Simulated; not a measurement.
Is this Be4H stable against decomposition?

These are results of DFT PBE, scalar-relativistic, plane waves, PAW, not measurements. All cells share a 420 eV cutoff and Γ-centred k meshes spaced at most about 0.3 Å⁻¹ (about 0.25 or finer for metals, 2π included). No spin polarisation.

The zero of energy is the elements' standard structures at the same level (H₂ as a molecule); no fitted shifts are applied.

These are static total energies at zero pressure. With hydrogen, zero-point motion can shift formation energies by some tens of meV/atom.

The competitors are the elements and 1 reference phase of this chemical system (from databases or known types: BeH2), relaxed at the same level; other known phases may be missing.

The candidate was reached from: Co4H type (P-3m1).

```
Be H
1.0
     2.22125    0.00000    0.00000
    -1.11063    1.92366    0.00000
     0.00000    0.00000    8.47005
Be H
4 1
Cartesian
  0.0000 1.2824 7.0155
  0.0000 1.2824 3.3202
  1.1106 0.6412 1.4545
  1.1106 0.6412 5.1499
  0.0000 0.0000 0.0000
```

The lowest competing mixture at this composition:

```json
{"phase": "Be", "space group": "-", "source": "element", "share of atoms": "0.7000", "ΔE_f (eV/atom)": "0.000"}
{"phase": "BeH2", "space group": "Ibam (No. 72)", "source": "Materials Project", "share of atoms": "0.3000", "ΔE_f (eV/atom)": "-0.053"}
```

Question: What are the hull's energy here, the candidate's formation energy and its margin?

Answer: The hull lies at -0.016 eV/atom, the weighted sum of the last column. The candidate has 0.262 eV/atom, which is 0.28 eV/atom above it. The candidate matches no cell in the subsets of the Crystallography Open Database and the Materials Project at hand. A phase this far over the hull is unlikely to be made. Shaken at random and relaxed again it fell by 120 meV/atom, so it probably isn't a firm minimum.
